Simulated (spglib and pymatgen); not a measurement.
## InP: a form to analyse

InP: hexagonal, a = 4.1681 Å, b = 4.1681 Å, c = 6.8400 Å, α = 90.00°, β = 90.00°, γ = 120.00°.

Task: Compute d for (313) and (-2 -1 3) and their interplanar angle.

Result: d(313) = 0.917 Å, d(-2 -1 3) = 1.171 Å, angle between normals 125.2°; both lie in the zone [6 -15 -1].

Task: Compute d for (100) and (-2 2 1) and their interplanar angle.

Result: d(100) = 3.610 Å, d(-2 2 1) = 1.745 Å, angle between normals 118.9°; both lie in the zone [0 -1 2].

Task: Compute d for (-1 -1 2) and (0 -1 3) and their interplanar angle.

Result: d(-1 -1 2) = 1.780 Å, d(0 -1 3) = 1.928 Å, angle between normals 33.4°; both lie in the zone [-1 3 1].

Coordinates from mp-966800 of the Materials Project (computed, not measured). (spglib and pymatgen; tolerance 0.01 Å.)
